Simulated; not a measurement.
Crystals of one structure type (rutile), relaxed and computed with PBE (plane waves, PAW).

```tsv
crystal	a (Å)	V (Å³/atom)	ΔH_f (eV/atom)	gap (eV)
SiSe2	6.158	22.40	-0.07	none
GeSe2	6.221	24.48	0.07	none
ZrSe2	6.493	26.97	-1.21	0.08
SnSe2	6.566	28.90	-0.14	none
PtS2	5.451	18.92	-0.03	none
PtSe2	5.781	22.41	-0.06	none
```

Constructed cells (a structure type filled with these elements, in neither database checked): SiSe2, rutile; GeSe2, rutile; ZrSe2, rutile; SnSe2, rutile; PtS2, rutile; PtSe2, rutile. All cells were relaxed under the symmetry of their starts (and spin orders); stability against distortions was not tested throughout. Rows with no word on spin ran without spin polarisation. Spin–orbit coupling is left out wherever it is not named.

Potentials: the later of the program's two PAW sets.

Formation energies count from the lowest solids of the elements computed at the same level, not from gases.
